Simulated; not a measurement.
PbI2:
```cif
data_I4Pb2
_chemical_formula_sum 'Pb2 I4'
_space_group_name_H-M_alt 'P 1'
_space_group_IT_number 1
_cell_length_a 15.94933
_cell_length_b 15.94933
_cell_length_c 15.94933
_cell_angle_alpha 16.852
_cell_angle_beta 16.852
_cell_angle_gamma 16.852
loop_
_space_group_symop_operation_xyz
  'x, y, z'
loop_
_atom_site_label
_atom_site_type_symbol
_atom_site_fract_x
_atom_site_fract_y
_atom_site_fract_z
_atom_site_occupancy
Pb1 Pb 0.58317 0.58317 0.58317 1
Pb2 Pb 0.41683 0.41683 0.41683 1
I1 I 0.12293 0.12293 0.12293 1
I2 I 0.87707 0.87707 0.87707 1
I3 I 0.28926 0.28926 0.28926 1
I4 I 0.71074 0.71074 0.71074 1
```

This is the PBE-relaxed structure.

Problem. All from the unnamed program at the PBE level (PAW), unless another level is named. Estimate the electron effective mass.

Solution. 0.27, 0.27, 2.1 mₑ (principal values).

Problem. Next, the hole effective mass?

Solution. 1.2, 3.0, 14 mₑ (principal values).

Problem. And the conduction-band minimum?

Solution. at Γ.

Space group R-3m. The first step of the workflow began from a Materials Project structure, measured or hypothetical; the Crystallography Open Database files this formula in space group No. 166, but the cells were not matched. It is not the phase usual at ambient conditions (space group No. 164). Symmetry was held in the PBE relaxation; its stability against distortions is not shown here. A crystal of weakly bound layers computed without a dispersion correction: the cell and the soft elastic constants depend strongly on that. Scalar-relativistic: spin–orbit coupling is off unless named, which matters more the heavier the elements.

Potentials: the later of the program's two PAW sets.

Edges and masses are those of Kohn–Sham bands, whose gap is no quasiparticle gap.
